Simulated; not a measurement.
A starting guess for NbP:

```xyz
2
Lattice="2.9787 0.0000 0.0000 0.0000 2.9787 0.0000 0.0000 0.0000 2.9787" Properties=species:S:1:pos:R:3 pbc="T T T"
Nb     0.0000     0.0000     0.0000
P      1.4893     1.4893     1.4893
```

What pressure does DFT-PBE with PAW potentials find here?

33.1 GPa.

Cell and atoms are relaxed under the start's symmetry. What changes?

The volume grows by 13.8 % and the energy changes by -168 meV/atom; space group Pm-3m. Structure at the end of this first relaxation, on a coarse k-mesh:
```xyz
2
Lattice="3.1100 0.0000 0.0000 0.0000 3.1100 0.0000 0.0000 0.0000 3.1100" Properties=species:S:1:pos:R:3 pbc="T T T"
Nb     0.0000     0.0000     0.0000
P      1.5550     1.5550     1.5550
```

A made-up cell: these elements were put on the sites of a structure type; neither database checked (COD, Materials Project) lists it. COD files the formula under space group No. 141, so this cell is another polymorph or a model. Whether it is the stable phase at ambient conditions was not checked. The PBE relaxation kept the symmetry of its start; whether a distortion lowers the energy is not shown. No spin polarisation was allowed.

Potentials: the earlier of the program's two PAW sets.
